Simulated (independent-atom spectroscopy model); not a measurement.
**X-ray reflectivity of Sn / Si₃N₄ / InSb / Si**

Simulated: specular X-ray reflectivity by Parratt recursion with Névot-Croce roughness and Henke factors; no beam divergence or background; θ is the grazing angle of incidence, not 2θ. Photon energy 8047.8 eV; layers from the top.

| layer | density (g/cm³) | thickness (nm) | roughness of its top (nm) |
| --- | --- | --- | --- |
| Sn | 6.97 | 1.65 | 0.39 |
| Si₃N₄ | 2.74 | 17.4 | 0.55 |
| InSb | 5.49 | 31.5 | 0.69 |
| Si | 2.33 | substrate | 0.99 |

(θ (°), log₁₀ R): (0.070, -0.02), (0.090, -0.02), (0.110, -0.03), (0.130, -0.04), (0.150, -0.04), (0.170, -0.05), (0.190, -0.06), (0.210, -0.07), (0.230, -0.09), (0.250, -0.14), (0.270, -0.31), (0.290, -0.79), (0.310, -0.45), (0.330, -0.62), (0.350, -0.86), (0.370, -1.04), (0.390, -1.98), (0.410, -2.04), (0.430, -2.11), (0.450, -2.01), (0.470, -1.49), (0.490, -1.45), (0.510, -1.70), (0.530, -1.79), (0.550, -1.71), (0.570, -1.91), (0.590, -2.49), (0.610, -2.51), (0.630, -2.24), (0.650, -2.35), (0.670, -2.40), (0.690, -2.13), (0.710, -2.02), (0.730, -2.15), (0.750, -2.37), (0.770, -2.40), (0.790, -2.38), (0.810, -2.59), (0.830, -2.93), (0.850, -2.81)

The reflectivity stays below one half from 0.27° on. Away from its ends the grid shows 6 minima deeper than 0.02 in log₁₀ R, and log₁₀ R is -2.8 at 0.85°.
